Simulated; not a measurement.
Given:

TiO2:
```
TiO2
1.0
    4.85537     0.00000     0.00000
    0.00000     4.90503     0.00000
   -0.91115     0.00000     5.02277
Ti O
4 8
Direct
  0.27563   0.44176   0.71750
  0.72437   0.55824   0.28250
  0.72437   0.94176   0.78250
  0.27563   0.05824   0.21750
  0.45007   0.74135   0.95569
  0.54993   0.25865   0.04431
  0.54993   0.24135   0.54431
  0.45007   0.75865   0.45569
  0.06068   0.31859   0.35675
  0.93932   0.68141   0.64325
  0.93932   0.81859   0.14325
  0.06068   0.18141   0.85675
```

This is the PBE-relaxed structure. Tensor components refer to the Cartesian frame of this cell.

Question: All from the unnamed program at the PBE level (PAW), unless another level is named. Estimate the electron effective mass.

Answer: 1.6, 5.1, 5.1 mₑ (principal values).

Question: What about the smallest direct gap on the standard path?

Answer: 2.40 eV.

Question: Predict the conduction-band minimum.

Answer: off the standard path, at k = (0.396, 0.000, 0.490).

Question: Predict the weight of the conduction-edge state by species (Voronoi cells).

Answer: Ti 83 %, O 17 %.

Space group P2_1/c. The first step of the workflow began from a Materials Project structure, measured or hypothetical; the Crystallography Open Database files this formula in space group No. 14, but the cells were not matched. It is not the phase usual at ambient conditions (space group No. 61, 136, 141). The PBE relaxation kept the symmetry of its start; its stability against distortions is not shown here. No spin polarisation was allowed.

Potentials: the later of the program's two PAW sets.
